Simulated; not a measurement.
Input file for the program:

Input:
```yaml
crystal:
  lattice:
    - [2.9227577574, 0.0, 0.0]
    - [-1.4613788787, 2.531182467, 0.0]
    - [0.0, 0.0, 12.1226854856]
  atoms:
    - { symbol: V, position: [0.6666666667, 0.3333333333, 0.5894469101] }
    - { symbol: V, position: [0.3333333333, 0.6666666667, 0.4105530899] }
    - { symbol: V, position: [0.3333333333, 0.6666666667, 0.0894469101] }
    - { symbol: V, position: [0.6666666667, 0.3333333333, 0.9105530899] }
    - { symbol: Si, position: [0.6666666667, 0.3333333333, 0.25] }
    - { symbol: Si, position: [0.3333333333, 0.6666666667, 0.75] }
    - { symbol: N, position: [0.0, 0.0, 0.5] }
    - { symbol: N, position: [0.0, 0.0, 0.0] }
kpoints:
  mp_grid: { grid: [16, 16, 4] }
basis: { xc_grid: 2 }
hamiltonian:
  xc: pbe
  pseudopotentials: { kind: paw }
scf:
  occupations: { method: gaussian, width: 0.05 }
relax:
  f_tol: 0.01
  max_steps: 60
  cell: { stress_tol: 0.03 }
output: { eigenvalues: true }
```

Output (shortened):

```
Pseudopotential: V, paw, valence charge 13
Pseudopotential: Si, paw, valence charge 4
Pseudopotential: N, paw, valence charge 5
Functional definition: PBE
Crystal: 8 atoms, lattice volume = 89.684 Å³
Basis set: ecut = 420 eV, 1721 PW (Γ), exchange–correlation on 40×40×180 points (8 copies of the dense FFT grid, shifted against one another)
Bands: 43, of which v1, the nominal top of the filled ones, is band 35 counted from 1 (34 counted from 0)
Symmetry: 24 space group operations
Space group: P63/mmc (ITA 194), of the structure as read, at distance tolerance 4.5e-5 Å
k-points: 90 of 1024
SCF 1 converged in 7 iterations: F = -13695.457029 eV  dr2 = 4.51e-8
relax step   1: F+E_penalty+E_count = -13695.45702901 eV  Δ(F+E_penalty+E_count) = +0.000e0 eV  max|allowed force component| = 4.285e-2 eV/Å  Δτ_max = 0.0000 Å  P = +0.037 GPa  Ω = 89.684 Å³  (7 SCF iters, dr2 threshold 1.00e-7 eV, accepted)
Crystal: 8 atoms, lattice volume = 89.668 Å³
SCF 2 converged in 6 iterations: F = -13695.458009 eV  dr2 = 8.36e-9
relax step   2: F+E_penalty+E_count = -13695.45800916 eV  Δ(F+E_penalty+E_count) = -9.801e-4 eV  max|allowed force component| = 2.415e-2 eV/Å  Δτ_max = 0.0012 Å  P = +0.077 GPa  Ω = 89.668 Å³  energy of the carried Pulay correction = +2.833e-5 eV  (6 SCF …
Crystal: 8 atoms, lattice volume = 89.721 Å³
SCF 3 converged in 6 iterations: F = -13695.458196 eV  dr2 = 3.60e-9
relax step   3: F+E_penalty+E_count = -13695.45819566 eV  Δ(F+E_penalty+E_count) = -1.865e-4 eV  max|allowed force component| = 8.635e-4 eV/Å  Δτ_max = 0.0012 Å  P = -0.070 GPa  Ω = 89.721 Å³  energy of the carried Pulay correction = -6.520e-5 eV  (6 SCF …
Crystal: 8 atoms, lattice volume = 89.674 Å³
SCF 4 converged in 6 iterations: F = -13695.458281 eV  dr2 = 9.30e-11
relax step   4: F+E_penalty+E_count = -13695.45828148 eV  Δ(F+E_penalty+E_count) = -8.582e-5 eV  max|allowed force component| = 4.887e-4 eV/Å  Δτ_max = 0.0002 Å  P = +0.043 GPa  Ω = 89.674 Å³  energy of the carried Pulay correction = +1.721e-5 eV  (6 SCF …
Crystal: 8 atoms, lattice volume = 89.693 Å³
SCF 5 converged in 6 iterations: F = -13695.458252 eV  dr2 = 7.79e-11
relax step   5: F+E_penalty+E_count = -13695.45825199 eV  Δ(F+E_penalty+E_count) = +2.950e-5 eV  max|allowed force component| = 4.332e-5 eV/Å  Δτ_max = 0.0001 Å  P =  0.000 GPa  Ω = 89.693 Å³  energy of the carried Pulay correction = -1.497e-5 eV  (6 SCF …
Crystal: 8 atoms, lattice volume = 89.693 Å³
Basis set: ecut = 420 eV, 1721 PW (Γ), exchange–correlation on 40×40×162 points (8 copies of the dense FFT grid, shifted against one another)
SCF 6 converged in 9 iterations: F = -13695.458370 eV  dr2 = 6.39e-16
relax step   6: F+E_penalty+E_count = -13695.45837008 eV  Δ(F+E_penalty+E_count) = -1.181e-4 eV  max|allowed force component| = 2.346e-5 eV/Å  Δτ_max = 0.0000 Å  P = +0.000 GPa  Ω = 89.693 Å³  stress off target by 1.89e-2 GPa  SCF on the basis re-selected at …
SCF converged after 9 iterations
Stability not checked: this state was not tested for a lower state beside it, because too few of the mixer's solves of this state at the end of the SCF gave a …
Free energy (F): -13695.458370 eV
Harris-Foulkes:  -13695.458370 eV  (|F-HF|=3.64e-12)
Internal energy: -13695.448437 eV  (E = F + TS)
E sigma→0 (E₀):  -13695.453404 eV
Entropy (-TS):   -0.009933 eV (-1.242 meV/atom)
Fermi energy:    15.838732 eV
--- Per-component energies (eV) ---
  E_band       = -550.244520
  E_kinetic    = 1700.667506
  E_local      = -5842.146438  (includes V_loc(G=0)·N_el)
  E_nonlocal   = -42.060958
  E_hartree    = 2692.662194
  E_xc         = -758.142493
  E_vxc        = -915.890077  (∫ρ·V_xc dr)
  E_paw        = -5731.983938  (= ΣΔE_a)
  E_vpaw       = -836.140273  (= ΣTr[D̂ρ^β])
  E_aug_tail   = 0.001331  (compensation charges beyond the density's cutoff)
  E_ewald      = -5714.445642
  E_smearing   = -0.009933  (= −TS)
  E_closure    =  0.000000  (closes the sum)
  Σ components = -13695.458370   (vs F -13695.458370, Δ=0.00e0)
--- Forces (eV/Å), atoms counted from 1 ---
  atom   1  V      0.00000000     0.00000000    -0.00002346
  atom   2  V      0.00000000     0.00000000     0.00002346
  atom   3  V      0.00000000     0.00000000    -0.00002346
  atom   4  V      0.00000000     0.00000000     0.00002346
  atom   5  Si     0.00000000     0.00000000     0.00000000
  atom   6  Si     0.00000000     0.00000000     0.00000000
  atom   7  N      0.00000000     0.00000000     0.00000000
  atom   8  N      0.00000000     0.00000000     0.00000000
  max |Σ_I F_I| component: 1.06e-16 eV/Å
--- Stress (GPa, compression-positive) ---
        0.009752       0.000000       0.000000
        0.000000       0.009752       0.000000
        0.000000       0.000000      -0.018929
  P = ⅓ Tr σ = 0.0002 GPa (0.002 kbar)
--- Band table (eV; the first three rows and the last of 90) ---
  k-point 0: bands = ["-48.8965", "-48.8962", "-48.8206", "-48.8202", "-22.9720", "-22.9636", "-22.6149", "-22.6149", "-22.6145", "-22.6145", "-22.5699", "-22.5629", "-22.5629", "-22.5626", "-22.5626", "-22.5609", "-1.1399", "-1.0926", "4.2558", "4.6354", …
  k-point 1: bands = ["-48.8965", "-48.8962", "-48.8205", "-48.8203", "-22.9708", "-22.9648", "-22.6148", "-22.6148", "-22.6146", "-22.6146", "-22.5686", "-22.5628", "-22.5628", "-22.5626", "-22.5626", "-22.5622", "-1.1331", "-1.0996", "4.3052", "4.5722", …
  k-point 2: bands = ["-48.8964", "-48.8964", "-48.8204", "-48.8204", "-22.9678", "-22.9678", "-22.6147", "-22.6147", "-22.6147", "-22.6147", "-22.5654", "-22.5654", "-22.5627", "-22.5627", "-22.5627", "-22.5627", "-1.1165", "-1.1165", "4.4318", "4.4318", …
  k-point 89: bands = ["-48.8103", "-48.8103", "-48.8044", "-48.8044", "-22.9414", "-22.9414", "-22.8918", "-22.8918", "-22.8790", "-22.8790", "-22.7503", "-22.7503", "-22.6240", "-22.6240", "-22.6057", "-22.6057", "-0.0896", "-0.0896", "8.8574", "8.8574", …
--- Relaxed structure (5 steps of the walk, 5 accepted, 1 SCFs on fresh bases) ---
  F+E_penalty+E_count = -13695.45837008 eV   max|allowed force component| = 2.346e-5 eV/Å   (the final SCF, on the basis selected at the relaxed cell)
  cell:  # Å, volume = 89.6926 Å³
    - [2.9294034609070265, 0.0, 0.0]
    - [-1.4647017304535133, 2.53693781507954, 0.0]
    - [0.0, 0.0, 12.068900267912879]
  atoms:
    - { symbol: V, position: [0.6666666666666666, 0.33333333333333326, 0.5896539193390093] }
    - { symbol: V, position: [0.33333333333333326, 0.6666666666666665, 0.4103460806609906] }
    - { symbol: V, position: [0.33333333333333326, 0.6666666666666665, 0.08965391933900928] }
    - { symbol: V, position: [0.6666666666666666, 0.33333333333333326, 0.9103460806609907] }
    - { symbol: Si, position: [0.6666666666666666, 0.33333333333333326, 0.24999999999999997] }
    - { symbol: Si, position: [0.33333333333333326, 0.6666666666666665, 0.7499999999999999] }
    - { symbol: N, position: [0.0, 0.0, 0.49999999999999994] }
    - { symbol: N, position: [0.0, 0.0, 0.0] }
```

Cost: about 70 core-seconds (a rough figure) on shared cores.

Space group P6_3/mmc. The start of the workflow was typed in or built on a structure type; neither database checked (COD, Materials Project) lists it. Whether it is the stable phase at ambient conditions was not checked. The PBE relaxation kept the symmetry of its start; whether a distortion lowers the energy is not shown. No spin polarisation was allowed.

Potentials: the later of the program's two PAW sets.

The program is a plane-wave DFT code.
